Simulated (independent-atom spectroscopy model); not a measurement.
Calculated for a thin film: kinematic factor at the mean atomic weight, Rutherford cross section in the laboratory frame with L'Ecuyer screening, area = atoms × cross section. Energy loss, isotope splitting and nuclear resonances are left out, resolution is ideal, and atoms about as light as the ion give no peak. Conditions: 0.3 MeV ¹H ions, scattering angle 165°.

Question: Which composition gives this spectrum?

```
energy (keV)  relative intensity
       234.1                 4.7
       282.4                14.0
       284.6                11.3
       290.4                13.3
       294.3               100.0
```

In this model the signal per atom, relative to the largest, is 0.0100 for the peak at 234.1, 0.140 for the peak at 282.4, 0.169 for the peak at 284.6, 0.398 for the peak at 290.4, 1.00 for the peak at 294.3.

A. Zn₂Sb₂As₄PbO₁₄
B. Zn₃SbAs₂Pb₃O₁₄
C. Zn₂Sb₂As₄Pb₅O₁₂
D. Zn₂Sb₂AsPb₂O₁₃

Answer: B. Assignments: 234.1 O, 282.4 Zn, 284.6 As, 290.4 Sb, 294.3 Pb. Intensity over signal per atom gives O 4.7/0.0100 ≈ 470, Zn 14.0/0.140 ≈ 100, As 11.3/0.169 ≈ 67, Sb 13.3/0.398 ≈ 33, Pb 100.0/1.00 ≈ 100, in the ratio 14 : 3 : 2 : 1 : 3.
